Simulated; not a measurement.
ZrRu:
```xyz
2
Lattice="3.2325 0.0000 0.0000 0.0000 3.2325 0.0000 0.0000 0.0000 3.2325" Properties=species:S:1:pos:R:3 pbc="T T T"
Ru     0.0000     0.0000     0.0000
Zr     1.6162     1.6162     1.6162
```

Relaxed with PBEsol (plane waves, PAW). Indices refer to the conventional cell of Pm-3m, a = b = c = 3.232 Å, α = β = γ = 90.00°.

Simulate the powder diffraction pattern (neutron, λ = 1.5401 Å; lines above 1 %) up to 2θ = 90°.

Simulated powder pattern, neutron, λ = 1.5401 Å (kinematic, ideal powder, no thermal factors, coherent scattering alone; the 30 strongest lines at most, above 1 %, up to 2θ = 90°):

| 2θ (°) | d (Å) | I/Imax (%) | hkl |
|---|---|---|---|
| 39.38 | 2.286 | 100 | (110) |
| 56.91 | 1.616 | 27 | (200) |
| 71.40 | 1.320 | 77 | (211) |
| 84.72 | 1.143 | 32 | (220) |

The workflow started from an entry of the Crystallography Open Database (COD). Its standing as an ambient phase is unchecked. The PBEsol relaxation kept the symmetry of its start; its stability against distortions is not shown here. The run is not spin-polarised.

Potentials: the later of the program's two PAW sets.
